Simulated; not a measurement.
A run. Input:

Input:
```yaml
crystal:
  lattice:
    - [5.7868136459, 0.0, 0.0]
    - [-2.893406823, 5.0115276243, 0.0]
    - [0.0, 0.0, 4.64147]
  atoms:
    - { symbol: Pt, position: [0.839199, 0.678398, 0.25] }
    - { symbol: Pt, position: [0.160801, 0.839199, 0.75] }
    - { symbol: Pt, position: [0.321602, 0.160801, 0.25] }
    - { symbol: Pt, position: [0.160801, 0.321602, 0.75] }
    - { symbol: Pt, position: [0.839199, 0.160801, 0.25] }
    - { symbol: Pt, position: [0.678398, 0.839199, 0.75] }
    - { symbol: Zr, position: [0.3333333333, 0.6666666667, 0.25] }
    - { symbol: Zr, position: [0.6666666667, 0.3333333333, 0.75] }
kpoints:
  mp_grid: { grid: [7, 7, 7] }
basis: { xc_grid: 2 }
hamiltonian:
  xc: pbesol
  pseudopotentials: { paw: { folder: ./paw }, kind: paw }
scf:
  occupations: { method: gaussian, width: 0.1 }
relax:
  f_tol: 0.02
  max_steps: 150
  cell: {}
output: { eigenvalues: true }
```

Output (shortened):

```
Pseudopotential: Pt, paw, valence charge 18
Pseudopotential: Zr, paw, valence charge 12
Functional definition: PBEsol
Crystal: 8 atoms, lattice volume = 134.606 Å³
Basis set: ecut = 420 eV, 2667 PW (Γ), exchange–correlation on 80×80×64 points (8 copies of the dense FFT grid, shifted against one another)
Bands: 80, of which v1, the nominal top of the filled ones, is band 66 counted from 1 (65 counted from 0)
Symmetry: 24 space group operations
Space group: P63/mmc (ITA 194), of the structure as read, at distance tolerance 5.1e-5 Å
k-points: 32 of 343
SCF 1 converged in 9 iterations: F = -82577.704327 eV  dr2 = 8.24e-8
relax step   1: F+E_penalty+E_count = -82577.70432658 eV  Δ(F+E_penalty+E_count) = +0.000e0 eV  max|allowed force component| = 5.077e-1 eV/Å  Δτ_max = 0.0000 Å  P = -10.692 GPa  Ω = 134.606 Å³  (9 SCF iters, dr2 threshold 1.00e-7 eV, accepted)
Crystal: 8 atoms, lattice volume = 118.406 Å³
Basis set: ecut = 420 eV, 2301 PW (Γ), exchange–correlation on 80×80×64 points (8 copies of the dense FFT grid, shifted against one another)
SCF 2 converged in 7 iterations: F = -82577.292067 eV  dr2 = 5.66e-8
relax step   2: F+E_penalty+E_count = -82577.29206657 eV  Δ(F+E_penalty+E_count) = +4.123e-1 eV  max|allowed force component| = 1.065e0 eV/Å  Δτ_max = 0.0714 Å  P = +22.984 GPa  Ω = 118.406 Å³  energy of the carried Pulay correction = +4.676e-3 eV  (7 SCF …
Crystal: 8 atoms, lattice volume = 129.002 Å³
Basis set: ecut = 420 eV, 2559 PW (Γ), exchange–correlation on 80×80×64 points (8 copies of the dense FFT grid, shifted against one another)
SCF 3 converged in 9 iterations: F = -82578.004821 eV  dr2 = 1.25e-12
relax step   3: F+E_penalty+E_count = -82578.00482088 eV  Δ(F+E_penalty+E_count) = -3.005e-1 eV  max|allowed force component| = 1.619e-1 eV/Å  Δτ_max = 0.0245 Å  P = -2.113 GPa  Ω = 129.002 Å³  energy of the carried Pulay correction = +1.552e-3 eV  (9 SCF iters, accepted)
Crystal: 8 atoms, lattice volume = 127.585 Å³
Basis set: ecut = 420 eV, 2439 PW (Γ), exchange–correlation on 80×80×64 points (8 copies of the dense FFT grid, shifted against one another)
SCF 4 converged in 6 iterations: F = -82578.019693 eV  dr2 = 5.71e-9
relax step   4: F+E_penalty+E_count = -82578.01969295 eV  Δ(F+E_penalty+E_count) = -1.487e-2 eV  max|allowed force component| = 4.077e-2 eV/Å  Δτ_max = 0.0101 Å  P = +0.454 GPa  Ω = 127.585 Å³  energy of the carried Pulay correction = +1.955e-3 eV  (6 SCF …
Crystal: 8 atoms, lattice volume = 127.829 Å³
SCF 5 converged in 6 iterations: F = -82578.020185 eV  dr2 = 3.96e-10
relax step   5: F+E_penalty+E_count = -82578.02018533 eV  Δ(F+E_penalty+E_count) = -4.924e-4 eV  max|allowed force component| = 1.889e-3 eV/Å  Δτ_max = 0.0018 Å  P = -0.005 GPa  Ω = 127.829 Å³  energy of the carried Pulay correction = +1.886e-3 eV  (6 SCF …
Crystal: 8 atoms, lattice volume = 127.827 Å³
SCF 6 converged in 7 iterations: F = -82578.020193 eV  dr2 = 1.56e-14
relax step   6: F+E_penalty+E_count = -82578.02019340 eV  Δ(F+E_penalty+E_count) = -8.062e-6 eV  max|allowed force component| = 6.071e-4 eV/Å  Δτ_max = 0.0001 Å  P = -0.001 GPa  Ω = 127.827 Å³  energy of the carried Pulay correction = +1.886e-3 eV  (7 SCF …
Crystal: 8 atoms, lattice volume = 127.827 Å³
SCF 7 converged in 9 iterations: F = -82578.018051 eV  dr2 = 3.41e-17
relax step   7: F+E_penalty+E_count = -82578.01805125 eV  Δ(F+E_penalty+E_count) = +2.142e-3 eV  max|allowed force component| = 2.820e-4 eV/Å  Δτ_max = 0.0000 Å  P = +0.011 GPa  Ω = 127.827 Å³  stress off target by 2.59e-2 GPa  SCF on the basis re-selected at …
SCF converged after 9 iterations
Stability not checked: this state was not tested for a lower state beside it, because too few of the mixer's solves of this state at the end of the SCF gave a …
Free energy (F): -82578.018051 eV
Harris-Foulkes:  -82578.018051 eV  (|F-HF|=0.00e0)
Internal energy: -82578.008773 eV  (E = F + TS)
E sigma→0 (E₀):  -82578.013412 eV
Entropy (-TS):   -0.009278 eV (-1.160 meV/atom)
Fermi energy:    21.812628 eV
--- Per-component energies (eV) ---
  E_band       = -986.078596
  E_kinetic    = 4221.767503
  E_local      = -10364.974142  (includes V_loc(G=0)·N_el)
  E_nonlocal   = 1390.768480
  E_hartree    = 3940.010174
  E_xc         = -1700.723351
  E_vxc        = -1999.829891  (∫ρ·V_xc dr)
  E_paw        = -61895.523762  (= ΣΔE_a)
  E_vpaw       = -2113.837920  (= ΣTr[D̂ρ^β])
  E_aug_tail   = 0.007027  (compensation charges beyond the density's cutoff)
  E_ewald      = -18171.394330
  E_core_change = 2.053629  (= ΣΔE_core)
  E_smearing   = -0.009278  (= −TS)
  E_closure    = 0.000000  (closes the sum)
  Σ components = -82578.018051   (vs F -82578.018051, Δ=0.00e0)
--- Forces (eV/Å), atoms counted from 1 ---
  atom   1  Pt     0.00000000     0.00028196     0.00000000
  atom   2  Pt    -0.00024418     0.00014098     0.00000000
  atom   3  Pt    -0.00024418    -0.00014098     0.00000000
  atom   4  Pt     0.00000000    -0.00028196     0.00000000
  atom   5  Pt     0.00024418    -0.00014098     0.00000000
  atom   6  Pt     0.00024418     0.00014098     0.00000000
  atom   7  Zr     0.00000000     0.00000000     0.00000000
  atom   8  Zr     0.00000000     0.00000000     0.00000000
  max |Σ_I F_I| component: 6.94e-18 eV/Å
--- Stress (GPa, compression-positive) ---
        0.003779       0.000000       0.000000
        0.000000       0.003779       0.000000
        0.000000       0.000000       0.025862
  P = ⅓ Tr σ = 0.0111 GPa (0.111 kbar)
--- Band table (eV; the first three rows and the last of 32) ---
  k-point 0: bands = ["-76.9174", "-76.9000", "-76.9000", "-76.8994", "-76.8911", "-76.8911", "-31.1893", "-31.1571", "-31.1304", "-31.1232", "-31.1232", "-31.1003", "-31.1003", "-31.0574", "-31.0574", "-31.0290", "-30.9357", "-30.9217", "-30.9217", …
  k-point 1: bands = ["-76.9165", "-76.9003", "-76.8996", "-76.8996", "-76.8915", "-76.8915", "-31.1879", "-31.1634", "-31.1380", "-31.1380", "-31.1137", "-31.1088", "-31.1088", "-31.0344", "-31.0344", "-31.0244", "-30.9404", "-30.9215", "-30.9215", …
  k-point 2: bands = ["-76.9140", "-76.9028", "-76.8984", "-76.8984", "-76.8928", "-76.8928", "-31.1842", "-31.1702", "-31.1551", "-31.1551", "-31.1286", "-31.1286", "-31.0775", "-31.0116", "-30.9941", "-30.9941", "-30.9534", "-30.9274", "-30.9233", …
  k-point 31: bands = ["-76.9058", "-76.9020", "-76.9007", "-76.8998", "-76.8957", "-76.8951", "-31.1500", "-31.1440", "-31.1279", "-31.1232", "-31.1015", "-31.0998", "-31.0308", "-31.0197", "-31.0030", "-30.9939", "-30.9741", "-30.9625", "-30.9573", …
--- Relaxed structure (6 steps of the walk, 5 accepted, 1 SCFs on fresh bases) ---
  F+E_penalty+E_count = -82578.01805125 eV   max|allowed force component| = 2.820e-4 eV/Å   (the final SCF, on the basis selected at the relaxed cell)
  cell:  # Å, volume = 127.8273 Å³
    - [5.6541784365651635, 2.8205796709782166e-11, 0.0]
    - [-2.827089218307009, 4.896662163581508, 0.0]
    - [0.0, 0.0, 4.616937003376238]
  atoms:
    - { symbol: Pt, position: [0.8359283853697244, 0.6718567707394484, 0.24999999999999997] }
    - { symbol: Pt, position: [0.16407161463027575, 0.835928385369724, 0.7499999999999999] }
    - { symbol: Pt, position: [0.3281432292605516, 0.16407161463027575, 0.24999999999999997] }
    - { symbol: Pt, position: [0.16407161463027578, 0.3281432292605515, 0.7499999999999999] }
    - { symbol: Pt, position: [0.8359283853697241, 0.16407161463027575, 0.24999999999999997] }
    - { symbol: Pt, position: [0.6718567707394483, 0.8359283853697241, 0.7499999999999999] }
    - { symbol: Zr, position: [0.33333333333333326, 0.6666666666666666, 0.24999999999999997] }
    - { symbol: Zr, position: [0.6666666666666667, 0.3333333333333333, 0.7499999999999999] }
```

Cost: about 4 core-minutes (a rough figure) on shared cores.

Space group P6_3/mmc. The start of the workflow was typed in or built on a structure type; the Crystallography Open Database copy checked does not list it. COD files the formula under space group No. 221. Whether it is the stable phase at ambient conditions was not checked. The PBEsol relaxation kept the symmetry of its start; its stability against distortions is not shown here. The run is not spin-polarised. Scalar-relativistic: spin–orbit coupling is off unless named, which matters more the heavier the elements.

Potentials: the earlier of the program's two PAW sets. The files were generated under PBE; for other functionals the program regenerates the frozen cores, and for LDA and PBEsol the local potential too.

The program is a plane-wave DFT code.
